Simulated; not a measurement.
Substitution series in the CsCl type structure

A short materials screen. All rows share the structure (CsCl type) and keep Al fixed, while the element on the remaining site is varied. Ratios to the reference show whether stiffness follows bond length; here it does not, as RuAl has both the longest bond and the highest bulk modulus.

The reference row is NiAl.

### Data

Methods, by column: bond length, volume per atom: PBE, relaxed cell; bulk modulus, shear modulus: PBE, elastic tensor, Hill average; gap: PBE.

Working rules: ln(d/d_ref), a natural logarithm; ln(K/K_ref), a natural logarithm; relative value = row/reference.

```csv
crystal,shortest bond (Å),V (Å³/atom),K (GPa),G (GPa),gap (eV),ln(d/d_ref),ln(K/K_ref),K (relative)
CoAl (CsCl type),2.470,11.60,179,110,0.00,−0.014,0.118,1.13
"NiAl (CsCl type), reference",2.506,12.11,159,71.7,0.00,0.000,0.000,1.00
RuAl (CsCl type),2.602,13.55,203,107,0.00,0.038,0.244,1.28
FeAl (CsCl type),2.489,11.87,176,95.4,0.00,−0.007,0.102,1.11
```

Magnetic states: FeAl ferromagnetic, the lowest of the collinear orders tried in PBE (experiment finds no long-range magnetic order in the ordered compound). Magnetic at some levels of our runs and not at others: CoAl. Run without spin polarisation: CoAl, NiAl, RuAl. No gap (0.00) means none at this level, which can close a small real gap. Spin–orbit coupling is left out unless named.

### Worked example

Worked for CoAl:

- ln(d/d_ref): ln(2.470/2.506) = −0.014
- ln(K/K_ref): ln(179/159) = 0.118
- relative bulk modulus: 179/159 = 1.13

### Result

Ranking by relative bulk modulus, highest first: RuAl (1.28 ± 0.13) ≈ CoAl (1.13 ± 0.11) ≈ FeAl (1.11 ± 0.11) ≈ NiAl (1.00 ± 0.10). The ± follows from allowances picked for this note (bulk modulus 10 %), carried to first order and added in quadrature, each row's own inputs moving alone; ≈ joins neighbours closer than their two ± added in quadrature.

### Caveats

Members need not be the stable phase of their formula. Rows are a sample of the computed members of this series, without regard to agreement with measurement. Limits of the draw: no layered crystals, gaps over 0.2 eV where gaps are compared; for moduli and speeds, an anisotropy index under 2.5, no layered crystals. As a rule kept out of such tables: 4f compounds, cells found unstable in the tests at hand, cells close to a higher symmetry, and runs set to a pressure or over 12 % in volume from the crystal's fullest run.
